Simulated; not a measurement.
## Mg started at a second open point in zincblende ZnS, 65 atoms, charge 0

Computed with DFT, PBEsol, PAW, plane waves.

Input file:

```yaml
crystal:
  lattice:
    - [10.712536, 0.000000, 0.000000]
    - [0.000000, 10.712536, 0.000000]
    - [0.000000, 0.000000, 10.712536]
  atoms:
    - { symbol: Zn, position: [0.000375, 0.998743, 0.997573] }
    - { symbol: Zn, position: [0.000150, 0.001984, 0.501831] }
    - { symbol: Zn, position: [0.999314, 0.499200, 0.999609] }
    - { symbol: Zn, position: [0.998744, 0.499485, 0.501586] }
    - { symbol: Zn, position: [0.499494, 0.000729, 0.000590] }
    - { symbol: Zn, position: [0.502564, 0.000285, 0.498993] }
    - { symbol: Zn, position: [0.499561, 0.504347, 0.001574] }
    - { symbol: Zn, position: [0.500042, 0.499831, 0.504115] }
    - { symbol: Zn, position: [0.252979, 0.250758, 0.003352] }
    - { symbol: Zn, position: [0.250938, 0.250103, 0.500368] }
    - { symbol: Zn, position: [0.248306, 0.748154, 0.000310] }
    - { symbol: Zn, position: [0.251091, 0.749829, 0.500284] }
    - { symbol: Zn, position: [0.748622, 0.248718, 0.001577] }
    - { symbol: Zn, position: [0.749580, 0.251354, 0.501208] }
    - { symbol: Zn, position: [0.745727, 0.750902, 0.000771] }
    - { symbol: Zn, position: [0.750404, 0.751258, 0.500151] }
    - { symbol: Zn, position: [0.248479, 0.001252, 0.253218] }
    - { symbol: Zn, position: [0.251246, 0.999245, 0.750643] }
    - { symbol: Zn, position: [0.250326, 0.500302, 0.248988] }
    - { symbol: Zn, position: [0.251886, 0.499976, 0.748829] }
    - { symbol: Zn, position: [0.748949, 0.999789, 0.251034] }
    - { symbol: Zn, position: [0.746122, 0.000397, 0.752065] }
    - { symbol: Zn, position: [0.749505, 0.502897, 0.248421] }
    - { symbol: Zn, position: [0.751103, 0.499767, 0.751389] }
    - { symbol: Zn, position: [0.999794, 0.248896, 0.248854] }
    - { symbol: Zn, position: [0.003050, 0.247318, 0.750291] }
    - { symbol: Zn, position: [0.999732, 0.748503, 0.250579] }
    - { symbol: Zn, position: [0.998836, 0.749978, 0.748711] }
    - { symbol: Zn, position: [0.500574, 0.252640, 0.250956] }
    - { symbol: Zn, position: [0.497255, 0.249209, 0.747276] }
    - { symbol: Zn, position: [0.500557, 0.750424, 0.251282] }
    - { symbol: Zn, position: [0.499566, 0.750590, 0.750178] }
    - { symbol: S, position: [0.122813, 0.123887, 0.125285] }
    - { symbol: S, position: [0.128195, 0.127153, 0.623799] }
    - { symbol: S, position: [0.125640, 0.627113, 0.127804] }
    - { symbol: S, position: [0.122144, 0.624785, 0.624505] }
    - { symbol: S, position: [0.623794, 0.125815, 0.125524] }
    - { symbol: S, position: [0.627727, 0.125692, 0.626230] }
    - { symbol: S, position: [0.625090, 0.626689, 0.124903] }
    - { symbol: S, position: [0.626552, 0.626864, 0.624184] }
    - { symbol: S, position: [0.375942, 0.375168, 0.126454] }
    - { symbol: S, position: [0.377515, 0.374379, 0.626463] }
    - { symbol: S, position: [0.375206, 0.874896, 0.126253] }
    - { symbol: S, position: [0.375874, 0.874123, 0.625563] }
    - { symbol: S, position: [0.877294, 0.370446, 0.126203] }
    - { symbol: S, position: [0.874245, 0.374739, 0.624418] }
    - { symbol: S, position: [0.878450, 0.875783, 0.124023] }
    - { symbol: S, position: [0.877418, 0.877374, 0.627595] }
    - { symbol: S, position: [0.372631, 0.124517, 0.377750] }
    - { symbol: S, position: [0.376680, 0.124717, 0.880220] }
    - { symbol: S, position: [0.374080, 0.623679, 0.377013] }
    - { symbol: S, position: [0.375337, 0.626078, 0.874502] }
    - { symbol: S, position: [0.874800, 0.125594, 0.373633] }
    - { symbol: S, position: [0.875680, 0.122631, 0.875294] }
    - { symbol: S, position: [0.872493, 0.625951, 0.372742] }
    - { symbol: S, position: [0.874598, 0.626886, 0.877373] }
    - { symbol: S, position: [0.120716, 0.372654, 0.376944] }
    - { symbol: S, position: [0.130113, 0.377451, 0.877810] }
    - { symbol: S, position: [0.124940, 0.878008, 0.374837] }
    - { symbol: S, position: [0.123307, 0.875440, 0.873037] }
    - { symbol: S, position: [0.625016, 0.374398, 0.374227] }
    - { symbol: S, position: [0.623743, 0.374751, 0.872469] }
    - { symbol: S, position: [0.622656, 0.876431, 0.373447] }
    - { symbol: S, position: [0.627676, 0.875692, 0.877728] }
    - { symbol: Mg, position: [0.377445, 0.375968, 0.376701] }
  symmetry: { detect: false }
kpoints:
  mp_grid: { grid: [1, 1, 1], shift: [0.25, 0.25, 0.25] }
hamiltonian:
  xc: pbesol
scf:
  occupations: { method: fermi_dirac, width: 0.01 }
relax:
  f_tol: 0.03
  max_steps: 80
  escape_saddle: false
  adjacent_minimum: "off"
output:
  forces: true
  eigenvalues: true
  populations: true
  write_density: true
  write_potential: true
  elf: true
  volumetric_format: npy
```

Launch command:

```sh
dft run in.yaml --threads 4 --pin off --max-ram 61750MiB --runs-dir r --events-out ev --progress --plain --backend cuda --devices 0, --max-vram 37GiB
```

Output (machine lines and repeated set-up lines are left out; […] marks rows cut from tables):

```
Pseudopotentials: kind: paw
Functional definition: PBEsol
  exchange = pbesol_x
  correlation = pbesol_c
Crystal: 65 atoms, lattice volume = 1229.354 Å³
Basis set: ecut = 420 eV, 23871 PW (Γ), exchange–correlation on 144×144×144 points (8 copies of the dense FFT grid, shifted against one another)
Bands: 358, of which v1, the nominal top of the filled ones, is band 293 counted from 1 (292 counted from 0)
Symmetry: 1 space group operations
k-points: 1
Non-local potential: Zn, projectors of the file, l = 0: 2, l = 1: 2, l = 2: 3, l = 3: 1
Non-local potential: S, projectors of the file, l = 0: 2, l = 1: 2, l = 2: 2
Non-local potential: Mg, projectors of the file, l = 0: 3, l = 1: 2, l = 2: 1
PAW form: soft (Blöchl's): semilocal exchange-correlation on the pseudo side does not see the compensation charge
PAW frozen core: Zn, regenerated for the run's functional, and the local potential with it (the file was generated under x = pbe(κ = 0.804, μ = 0.2195149727645171), c = pbe(β = 0.06672455060314922))
PAW frozen core: S, regenerated for the run's functional, and the local potential with it (the file was generated under x = pbe(κ = 0.804, μ = 0.2195149727645171), c = pbe(β = 0.06672455060314922))
[…]
Initial density: superposition of atomic densities (neutral atoms: chi_scale 0, normalization atom), corrected by the library's trained network
Initial wavefunctions: pseudopotential atomic-orbital guess
Functional: x = pbesol(κ = 0.804, μ = 0.12345679012345678), c = pbesol(β = 0.046)
SCF iter   1: F=—  HF=-135265.156204 eV  |F-HF|=—  |Δ(HF+E_count)|=         —  Δρ=6.83e-3  dr2=1.26e0  ethr=1.77e-3  ⟨swp⟩=6.0  Hψ=1530  notcnv=0  defer=26
[…]
SCF iter   2: F=—  HF=-135264.909789 eV  |F-HF|=—  |Δ(HF+E_count)|=   2.46e-1  Δρ=2.56e-3  dr2=1.89e-1  ethr=2.15e-4  ⟨swp⟩=4.0  Hψ=712  notcnv=0  defer=58
[…]
SCF 1 converged in 8 iterations: F = -135264.868266 eV  dr2 = 2.72e-6
[…]
relax step   1: F+E_penalty+E_count = -135264.86826636 eV  Δ(F+E_penalty+E_count) = +0.000e0 eV  max|allowed force component| = 1.785e0 eV/Å  Δτ_max = 0.0000 Å  (8 SCF iters, dr2 threshold 2.25e-5 eV, accepted)
Initial density: handed on by an earlier stage of this run
Initial wavefunctions: those handed on with the density
[…]
preconditioner: auto → Resta (q_TF=auto, 2.411 Å⁻¹)  ε∞=6.7  [insulator: Δε(μ)=0.406 eV  Ē_g=10.669 eV  σ=0.010 eV  W_gap=1.00  n_scr=256 (ndim 8)  ℏωp=25.5 eV  f_vac=0.014  D(μ)=0.00/eV (n_scr^D=0)  ε∞_Penn≈6.7]
[…]
SCF 2 converged in 6 iterations: F = -135265.899663 eV  dr2 = 1.08e-5
relax step   2: F+E_penalty+E_count = -135265.89966325 eV  Δ(F+E_penalty+E_count) = -1.031e0 eV  max|allowed force component| = 1.048e0 eV/Å  Δτ_max = 0.1130 Å  (6 SCF iters, dr2 threshold 1.00e-4 eV, accepted)
[…]
preconditioner: auto → Resta (q_TF=auto, 2.411 Å⁻¹)  ε∞=6.7  [insulator: Δε(μ)=0.381 eV  Ē_g=10.664 eV  σ=0.010 eV  W_gap=1.00  n_scr=256 (ndim 8)  ℏωp=25.5 eV  f_vac=0.013  D(μ)=0.00/eV (n_scr^D=0)  ε∞_Penn≈6.7]
relax step   3: F+E_penalty+E_count = -135266.41838683 eV  Δ(F+E_penalty+E_count) = -5.187e-1 eV  max|allowed force component| = 1.336e-1 eV/Å  Δτ_max = 0.1630 Å  (6 SCF iters, dr2 threshold 6.87e-5 eV, accepted)
preconditioner: auto → Resta (q_TF=auto, 2.411 Å⁻¹)  ε∞=6.7  [insulator: Δε(μ)=0.363 eV  Ē_g=10.655 eV  σ=0.010 eV  W_gap=1.00  n_scr=256 (ndim 8)  ℏωp=25.5 eV  f_vac=0.013  D(μ)=0.00/eV (n_scr^D=0)  ε∞_Penn≈6.7]
relax step   4: F+E_penalty+E_count = -135266.44988351 eV  Δ(F+E_penalty+E_count) = -3.150e-2 eV  max|allowed force component| = 6.816e-2 eV/Å  Δτ_max = 0.0455 Å  (8 SCF iters, dr2 threshold 1.12e-6 eV, accepted)
preconditioner: auto → Resta (q_TF=auto, 2.411 Å⁻¹)  ε∞=6.7  [insulator: Δε(μ)=0.355 eV  Ē_g=10.644 eV  σ=0.010 eV  W_gap=1.00  n_scr=256 (ndim 8)  ℏωp=25.5 eV  f_vac=0.013  D(μ)=0.00/eV (n_scr^D=0)  ε∞_Penn≈6.7]
SCF 5 converged in 8 iterations: F = -135266.453657 eV  dr2 = 1.82e-8
relax step   5: F+E_penalty+E_count = -135266.45365656 eV  Δ(F+E_penalty+E_count) = -3.773e-3 eV  max|allowed force component| = 3.042e-2 eV/Å  Δτ_max = 0.0206 Å  (8 SCF iters, accepted)
[…]
preconditioner: auto → Resta (q_TF=auto, 2.411 Å⁻¹)  ε∞=6.7  [insulator: Δε(μ)=0.350 eV  Ē_g=10.643 eV  σ=0.010 eV  W_gap=1.00  n_scr=256 (ndim 8)  ℏωp=25.5 eV  f_vac=0.013  D(μ)=0.00/eV (n_scr^D=0)  ε∞_Penn≈6.7]
[…]
SCF 6 converged in 7 iterations: F = -135266.452329 eV  dr2 = 4.79e-8
relax step   6: F+E_penalty+E_count = -135266.45232886 eV  Δ(F+E_penalty+E_count) = +1.328e-3 eV  max|allowed force component| = 4.781e-2 eV/Å  Δτ_max = 0.0213 Å  (7 SCF iters, rejected (line search))
[…]
preconditioner: auto → Resta (q_TF=auto, 2.411 Å⁻¹)  ε∞=6.7  [insulator: Δε(μ)=0.354 eV  Ē_g=10.642 eV  σ=0.010 eV  W_gap=1.00  n_scr=256 (ndim 8)  ℏωp=25.5 eV  f_vac=0.013  D(μ)=0.00/eV (n_scr^D=0)  ε∞_Penn≈6.7]
[…]
SCF iter   6: F=—  HF=-135266.454434 eV  |F-HF|=—  |Δ(HF+E_count)|=   5.13e-7  Δρ=3.30e-6  dr2=1.15e-7  ethr=2.73e-10  ⟨swp⟩=2.0  Hψ=557  notcnv=0  defer=58
SCF iter   7: F=-135266.454434 eV  HF=-135266.454434 eV  |F-HF|=2.23e-8  |Δ(HF+E_count)|=   1.86e-8  Δρ=1.26e-6  dr2=1.42e-8  ethr=1.71e-11  ⟨swp⟩=16.0  Hψ=3709  notcnv=0
SCF 7 converged in 7 iterations: F = -135266.454434 eV  dr2 = 1.42e-8
relax step   7: F+E_penalty+E_count = -135266.45443377 eV  Δ(F+E_penalty+E_count) = -7.772e-4 eV  max|allowed force component| = 3.046e-3 eV/Å  Δτ_max = 0.0077 Å  (7 SCF iters, accepted)
SCF converged after 7 iterations
Free energy (F): -135266.454434 eV
Harris-Foulkes:  -135266.454434 eV  (|F-HF|=2.23e-8)
Internal energy: -135266.454434 eV  (E = F + TS)
E sigma→0 (E₀):  -135266.454434 eV
Entropy (-TS):   -0.000000 eV (-0.000 meV/atom)
Fermi energy:    9.135446 eV
--- Per-component energies (eV) ---
  E_band       = -19.899558
  E_kinetic    = 7723.584609
  E_local      = -66147.918467  (includes V_loc(G=0)·N_el)
  E_nonlocal   = 20696.440143
  E_hartree    = 27542.180560
  E_xc         = -7465.167704
  E_vxc        = -4538.323720  (∫ρ·V_xc dr)
  E_paw        = -76271.257519  (= ΣΔE_a)
  E_vpaw       = -12838.030751  (= ΣTr[D̂ρ^β])
  E_aug_tail   = -0.011695  (compensation charges beyond the density's cutoff)
  E_ewald      = -41371.860958
  E_core_change = 27.556597  (= ΣΔE_core)
  E_smearing   = -0.000000  (= −TS)
  E_closure    = -0.000000  (closes the sum)
  Σ components = -135266.454434   (vs F -135266.454434, Δ=0.00e0)
--- Forces (eV/Å), atoms counted from 1 ---
  atom   1  Zn    -0.00035829    -0.00015088    -0.00058858
  atom   2  Zn     0.00057281     0.00079523    -0.00015326
  atom   3  Zn     0.00051349    -0.00018683     0.00081527
  atom   4  Zn     0.00089750     0.00024672     0.00035439
  atom   5  Zn     0.00064625     0.00088875     0.00090563
  atom   6  Zn     0.00012740     0.00103645     0.00041022
  atom   7  Zn     0.00016456     0.00013265     0.00117105
  atom   8  Zn    -0.00058404     0.00089785     0.00139298
  atom   9  Zn     0.00004267     0.00033515     0.00014056
  atom  10  Zn    -0.00288148    -0.00075013    -0.00018108
  atom  11  Zn     0.00013495     0.00033913    -0.00041914
  atom  12  Zn     0.00066537    -0.00041763    -0.00007609
  atom  13  Zn     0.00003036    -0.00048987    -0.00068454
  atom  14  Zn    -0.00041572     0.00049354     0.00030126
  atom  15  Zn    -0.00050664    -0.00043188    -0.00080444
  atom  16  Zn     0.00032100     0.00057340    -0.00098040
  atom  17  Zn    -0.00026340    -0.00033205     0.00011225
  atom  18  Zn     0.00012499    -0.00030621     0.00016136
  atom  19  Zn    -0.00192771    -0.00119216     0.00024172
  atom  20  Zn     0.00045420    -0.00012126     0.00009781
  atom  21  Zn     0.00021637    -0.00046615    -0.00081169
  atom  22  Zn    -0.00018470    -0.00088816    -0.00033815
  atom  23  Zn     0.00004014     0.00027054     0.00036175
  atom  24  Zn     0.00035407    -0.00070526     0.00059066
  atom  25  Zn    -0.00100521    -0.00007174     0.00044382
  atom  26  Zn     0.00030870    -0.00026822    -0.00066724
  atom  27  Zn    -0.00002205    -0.00030746    -0.00037650
  atom  28  Zn    -0.00100671    -0.00023955    -0.00041137
  atom  29  Zn    -0.00214255    -0.00042865     0.00018965
  atom  30  Zn    -0.00046619     0.00074756     0.00079978
  atom  31  Zn    -0.00025161     0.00064992     0.00091551
  atom  32  Zn    -0.00016443    -0.00036767    -0.00036135
  atom  33  S      0.00062284     0.00034095     0.00040812
  atom  34  S     -0.00011357     0.00024734     0.00046067
  atom  35  S     -0.00023023     0.00003474    -0.00040467
  atom  36  S      0.00000310    -0.00050216    -0.00057624
  atom  37  S      0.00183860    -0.00227428    -0.00223799
  atom  38  S     -0.00053802    -0.00003638    -0.00076507
  atom  39  S      0.00020714    -0.00030399    -0.00004295
  atom  40  S     -0.00125280    -0.00062451    -0.00087239
  atom  41  S      0.00006205    -0.00010335     0.00054349
  atom  42  S      0.00164701     0.00109898     0.00034160
  atom  43  S      0.00022398    -0.00037543    -0.00093517
  atom  44  S     -0.00019170    -0.00054860     0.00013965
  atom  45  S      0.00100698     0.00067560    -0.00102479
  atom  46  S     -0.00099824    -0.00055985     0.00018146
  atom  47  S     -0.00105640     0.00135861     0.00105911
  atom  48  S     -0.00017925    -0.00032424     0.00069459
  atom  49  S      0.00084230     0.00098953    -0.00008381
  atom  50  S     -0.00000402    -0.00090838    -0.00106243
  atom  51  S      0.00115856     0.00083114     0.00133753
  atom  52  S     -0.00020133     0.00015441    -0.00094619
  atom  53  S      0.00155864    -0.00096824    -0.00007007
  atom  54  S     -0.00085412     0.00059008     0.00169743
  atom  55  S     -0.00146084     0.00007047    -0.00078986
  atom  56  S      0.00027178     0.00042800    -0.00033504
  atom  57  S      0.00012086     0.00026577    -0.00006071
  atom  58  S     -0.00100121    -0.00048891     0.00019810
  atom  59  S     -0.00088889     0.00096919    -0.00026124
  atom  60  S      0.00104653     0.00022919     0.00048500
  atom  61  S      0.00011571     0.00048350     0.00132267
  atom  62  S      0.00044349    -0.00052194    -0.00154255
  atom  63  S      0.00036604    -0.00212307    -0.00066517
  atom  64  S      0.00095622     0.00112817     0.00089395
  atom  65  Mg     0.00304606     0.00148179     0.00035375
  max |Σ_I F_I| component: 7.38e-6 eV/Å
--- Band table (eV) ---
  k-point 0: bands = ["-68.8667", "-35.8177", "-35.8177", "-35.8119", "-7.0902", "-6.8202", "-6.7529", "-6.7529", "-6.5539", "-6.5080", "-6.5080", "-6.3770", "-6.3160", "-6.2865", "-6.2864", "-6.2212", "-6.2209", "-6.1871", "-6.1484", "-6.1475", "-6.1474", "-6.1013", "-6.0653", "-6.0652", "-5.9964", "-5.9885", "-5.9885", "-5.9158", "-5.9158", "-5.8980", "-5.8688", "-5.8642", "-5.8641", "-5.8355",  …
--- Relaxed structure (7 steps of the walk, 6 accepted, 0 SCFs on fresh bases) ---
  F+E_penalty+E_count = -135266.45443377 eV   max|allowed force component| = 3.046e-3 eV/Å
  atoms:
    - { symbol: Zn, position: [0.00023861420582612942, 1.0004253226859532, 1.0007227497761204] }
    - { symbol: Zn, position: [-0.0037956677033488505, -0.0036037405405140947, 0.49821800648151493] }
    - { symbol: Zn, position: [0.9961983824087843, 0.4979311128998823, 0.9966888910183602] }
    - { symbol: Zn, position: [0.999044506654086, 0.5016066750935518, 0.5018991811572701] }
    - { symbol: Zn, position: [0.4977381061588514, -0.0036109023916010207, -0.003309872967866422] }
    - { symbol: Zn, position: [0.5014361359608808, -0.0008084542030073415, 0.5019119516339076] }
    - { symbol: Zn, position: [0.50143552998708, 0.5016197690039947, -0.0005307373466432342] }
    - { symbol: Zn, position: [0.5152768407331527, 0.5153850850244739, 0.5156523483439263] }
    - { symbol: Zn, position: [0.24952683096432707, 0.24971039633774866, 0.00081227925040599] }
    - { symbol: Zn, position: [0.23390044800624313, 0.23397521171274482, 0.5164507031243508] }
    - { symbol: Zn, position: [0.2522823964116139, 0.7539616596887266, -0.00241633128906628] }
    - { symbol: Zn, position: [0.24887104107827918, 0.7509159620022556, 0.5018256467950931] }
    - { symbol: Zn, position: [0.7537705779476044, 0.25247669389981114, -0.0024125232245470643] }
    - { symbol: Zn, position: [0.7507569006884897, 0.24905716375686685, 0.5018199829725039] }
    - { symbol: Zn, position: [0.7507184522803029, 0.750908513605194, 0.00082996128235211] }
    - { symbol: Zn, position: [0.7533920330635028, 0.7535779165761106, 0.49830502677938976] }
    - { symbol: Zn, position: [0.24952906680626052, 0.0005302847335186331, 0.25000237306675244] }
    - { symbol: Zn, position: [0.25229233586458827, 0.9972929720000371, 0.7542557133391646] }
    - { symbol: Zn, position: [0.23388962066203667, 0.5161641127783904, 0.23425623432412204] }
    - { symbol: Zn, position: [0.24887176194267657, 0.5015371354096304, 0.7511970927635376] }
    - { symbol: Zn, position: [0.753766992840565, 0.9972912810923492, 0.25278379674196993] }
    - { symbol: Zn, position: [0.7507176225673562, 0.000530228267663181, 0.7512000538820598] }
    - { symbol: Zn, position: [0.7507550508504847, 0.5015375889986303, 0.24934001249774607] }
    - { symbol: Zn, position: [0.7533925017795402, 0.4979960173010015, 0.7538694935075286] }
    - { symbol: Zn, position: [1.000387932089964, 0.24971461719620325, 0.2500026957847463] }
    - { symbol: Zn, position: [-0.002903733023718486, 0.2525112599985434, 0.7542661957774417] }
    - { symbol: Zn, position: [0.9970888938947288, 0.7539709655937723, 0.2528094035308242] }
    - { symbol: Zn, position: [1.0003438756819185, 0.7508988804292714, 0.7511986402429145] }
    - { symbol: Zn, position: [0.5159557487934553, 0.23407690418262406, 0.2343394261812071] }
    - { symbol: Zn, position: [0.5013629752929233, 0.24904011242697463, 0.7511903105091872] }
    - { symbol: Zn, position: [0.5013593182192142, 0.7509052093823249, 0.2493341163986747] }
    - { symbol: Zn, position: [0.49778166215758957, 0.7535917668976277, 0.7538873457145446] }
    - { symbol: S, position: [0.1251844359934586, 0.1253560855572613, 0.12564459432088834] }
    - { symbol: S, position: [0.11474004422428341, 0.11494172172325669, 0.635211890576683] }
    - { symbol: S, position: [0.11472821603387193, 0.6349299850795246, 0.11523703480410588] }
    - { symbol: S, position: [0.12454574389729396, 0.6254895053228899, 0.6257781615605326] }
    - { symbol: S, position: [0.6346955971157797, 0.11496395649116806, 0.11526257199133606] }
    - { symbol: S, position: [0.6253156488074667, 0.12472622056833657, 0.6257675862232372] }
    - { symbol: S, position: [0.6253015013555944, 0.6254745618807913, 0.1250149246272213] }
    - { symbol: S, position: [0.6340545786039804, 0.6342550864906857, 0.6345557845561085] }
    - { symbol: S, position: [0.3758369498364683, 0.376026232929751, 0.12805263865465683] }
    - { symbol: S, position: [0.37415456485459153, 0.37433366604703144, 0.6231707541212218] }
    - { symbol: S, position: [0.3750198386336999, 0.8753952621911943, 0.12625767790406842] }
    - { symbol: S, position: [0.3748233848084422, 0.8752125031471961, 0.6251097017883336] }
    - { symbol: S, position: [0.8752180554848562, 0.37519104239420314, 0.12626059759040612] }
    - { symbol: S, position: [0.8750331505137814, 0.3750310843242627, 0.6251041348435361] }
    - { symbol: S, position: [0.8753643160517176, 0.875539546905198, 0.12468459147260882] }
    - { symbol: S, position: [0.8746863088260665, 0.8748723973837325, 0.6267001877012814] }
    - { symbol: S, position: [0.37583593693549083, 0.12776439140297188, 0.3763108687625158] }
    - { symbol: S, position: [0.37502972585880695, 0.12596422318327635, 0.8756960230038454] }
    - { symbol: S, position: [0.37415104149094325, 0.6228769850189926, 0.3746179329964913] }
    - { symbol: S, position: [0.3748166886284357, 0.6248186887176939, 0.8755068429218792] }
    - { symbol: S, position: [0.8752160927790719, 0.1259698263448435, 0.3754892405049256] }
    - { symbol: S, position: [0.8753662518956721, 0.12439010221653163, 0.8758268421129767] }
    - { symbol: S, position: [0.875030858427585, 0.624813234786461, 0.3753295884049] }
    - { symbol: S, position: [0.8746738522673088, 0.6264076390691251, 0.8751644769642859] }
    - { symbol: S, position: [0.12763520562968503, 0.3760153522506586, 0.37630826619767255] }
    - { symbol: S, position: [0.12578357905984905, 0.37522716018740065, 0.8756944880876902] }
    - { symbol: S, position: [0.12578309556755277, 0.8753976942818609, 0.37550968619659875] }
    - { symbol: S, position: [0.12419374844586684, 0.8755454117352688, 0.875832662338717] }
    - { symbol: S, position: [0.6227224330794295, 0.37434104926359857, 0.3746182935188013] }
    - { symbol: S, position: [0.6246319216543755, 0.3750098582651354, 0.8755000519736089] }
    - { symbol: S, position: [0.6246299588713871, 0.8752098098121182, 0.3753129111959387] }
    - { symbol: S, position: [0.6262144602160459, 0.8748610583368223, 0.8751576824833878] }
    - { symbol: Mg, position: [0.37488105888588114, 0.375145934850002, 0.37545014155004386] }
--- Löwdin populations: 65 sites ---
  site symbol       q [e]
     0     Zn     10.7378
     1     Zn     10.7426
[…]
    63      S      7.0771
    64     Mg      8.6985
  spilling = 0.011776 (of n_electrons = 586.000000)
```

Absolute energies hang on the potentials; compare differences alone.

One k point and one spin start were run, so the state needn't be the lowest, and an added charge can sit in a band of the host.

Time: 25 s of wall time on one NVIDIA H100 with 4 processor threads, on a host shared with other runs; peak host memory 1.4 GiB.
